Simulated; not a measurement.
A starting guess for TaAg:

```yaml
crystal:
  lattice:
    - [1.63452, -4.97009, 0.00000]
    - [1.63452, 4.97009, 0.00000]
    - [0.00000, 0.00000, 4.10231]
  atoms:
    - { symbol: Ta, position: [0.63900, 0.36100, 0.25000] }
    - { symbol: Ag, position: [0.91800, 0.08200, 0.25000] }
    - { symbol: Ta, position: [0.36100, 0.63900, 0.75000] }
    - { symbol: Ag, position: [0.08200, 0.91800, 0.75000] }
```

### Question
What pressure and largest force component does DFT-PBE with PAW potentials find here?

### Answer
22.3 GPa and 2.38 eV/Å.

### Question
Cell and atoms are relaxed under the start's symmetry. What changes?

### Answer
The volume grows by 7.0 % and the energy changes by -632 meV/atom; space group Cmcm. Structure at the end of this first relaxation, on a coarse k-mesh:
```yaml
crystal:
  lattice:
    - [1.35445, -5.77851, 0.00000]
    - [1.35445, 5.77851, 0.00000]
    - [0.00000, 0.00000, 4.55685]
  atoms:
    - { symbol: Ta, position: [0.68241, 0.31759, 0.25000] }
    - { symbol: Ag, position: [0.93597, 0.06403, 0.25000] }
    - { symbol: Ta, position: [0.31759, 0.68241, 0.75000] }
    - { symbol: Ag, position: [0.06403, 0.93597, 0.75000] }
```

The start of the workflow was typed in or built on a structure type; neither database checked (COD, Materials Project) lists it. Its standing as an ambient phase is unchecked. The cell was relaxed with PBE under the symmetry of its start; its stability against distortions is not shown here. No spin polarisation was allowed. Its formation energy is positive at this level, so the cell may be metastable or incomplete. Spin–orbit coupling is left out wherever it is not named.

Potentials: the earlier of the program's two PAW sets.
